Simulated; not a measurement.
Consider the following.

BN:
```cif
data_B6N6
_chemical_formula_sum 'B6 N6'
_space_group_name_H-M_alt 'P 1'
_space_group_IT_number 1
_cell_length_a 2.50618
_cell_length_b 2.50618
_cell_length_c 19.79924
_cell_angle_alpha 90.000
_cell_angle_beta 90.000
_cell_angle_gamma 120.000
loop_
_space_group_symop_operation_xyz
  'x, y, z'
loop_
_atom_site_label
_atom_site_type_symbol
_atom_site_fract_x
_atom_site_fract_y
_atom_site_fract_z
_atom_site_occupancy
B1 B 0.00000 0.00000 0.08353 1
N1 N 0.33333 0.66667 0.08364 1
B2 B 0.33333 0.66667 0.25000 1
N2 N 0.66667 0.33333 0.25011 1
B3 B 0.66667 0.33333 0.41632 1
N3 N 0.00000 0.00000 0.41640 1
B4 B 0.00000 0.00000 0.58353 1
N4 N 0.66667 0.33333 0.58364 1
B5 B 0.66667 0.33333 0.75000 1
N5 N 0.33333 0.66667 0.75011 1
B6 B 0.33333 0.66667 0.91632 1
N6 N 0.00000 0.00000 0.91640 1
```

This is the PBE+D3(BJ)-relaxed structure.

Task: All from PBE+D3(BJ) in a plane-wave PAW code, unless another level is named. Estimate the formation energy from the elements (no fitted shifts).

Result: -120 kJ/mol of atoms.

Task: Predict the electron effective mass.

Result: 0.26, 1.1, 2.7 mₑ (principal values).

Task: Next, the valence-band maximum?

Result: on the K–Γ line, 7 % of the way from K.

Task: Predict the weight of the conduction-edge state by species (Voronoi cells).

Result: B 70 %, N 30 %.

Task: What about the weight of the valence-edge state by species (Voronoi cells)?

Result: N 89 %, B 11 %.

Space group P6_3mc. The start of the workflow was typed in or built on a structure type. Its sites differ from those of the usual phase in this space group: another stacking or structure type. The PBE+D3(BJ) relaxation kept the symmetry of its start; whether a distortion lowers the energy is not shown. The references are the lowest solids computed at this level, not always the standard phases (solids in place of the gases).

Potentials: the later of the program's two PAW sets.

Edges and masses are those of Kohn–Sham bands, whose gap is no quasiparticle gap.
